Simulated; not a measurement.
How far is this La3AsPt2 from the hull?

All numbers below come from DFT PBE, scalar-relativistic, plane waves, PAW. Settings: cutoff 420 eV, Γ-centred meshes spaced at most about 0.3 Å⁻¹, and about 0.25 Å⁻¹ or finer for metals (2π included), Gaussian smearing. No spin polarisation.

Formation energies are uncorrected and refer to the elements' standard structures at the same level.

All energies are static (0 K, no zero-point motion). These runs have no spin–orbit coupling, which can matter for Pt. The reference form of As is held partly by dispersion forces, which this level lacks.

The competitors are the elements and 10 reference phases of this chemical system (from databases or known types, among them As2Pt, AsPt3, La3Pt4, La7Pt3, LaAs, LaAs2, LaPt, LaPt2), relaxed at the same level; other known phases may be missing.

The candidate was reached from: random cell.

```cif
data_structure
_symmetry_space_group_name_H-M 'P 1'
_symmetry_Int_Tables_number 1
_cell_length_a 6.9675
_cell_length_b 6.9675
_cell_length_c 6.9675
_cell_angle_alpha 131.244
_cell_angle_beta 131.244
_cell_angle_gamma 71.425
_cell_volume 187.16
loop_
_atom_site_label
_atom_site_type_symbol
_atom_site_fract_x
_atom_site_fract_y
_atom_site_fract_z
_atom_site_occupancy
La1 La 0.75000 0.25000 0.50000 1
La2 La 0.25000 0.75000 0.50000 1
La3 La 0.00000 0.00000 0.00000 1
As1 As 0.50000 0.50000 0.00000 1
Pt1 Pt 0.73320 0.73320 0.00000 1
Pt2 Pt 0.26680 0.26680 0.00000 1
```

Question: Is it stable, and against what?

Answer: Not stable. Its formation energy is -0.701 eV/atom. The lowest competing mixture at this composition is this:

| phase | space group | source | share of atoms | ΔE_f (eV/atom) |
| --- | --- | --- | --- | --- |
| LaAs | Fm-3m (No. 225) | Materials Project | 0.3333 | -1.566 |
| LaPt | Cmcm (No. 63) | Materials Project | 0.6667 | -1.163 |

The mixture lies at -1.297 eV/atom, and the candidate lies 0.60 eV/atom above it. The candidate matches no cell in the subsets of the Crystallography Open Database and the Materials Project at hand. The margin is far too high for a likely synthesis.
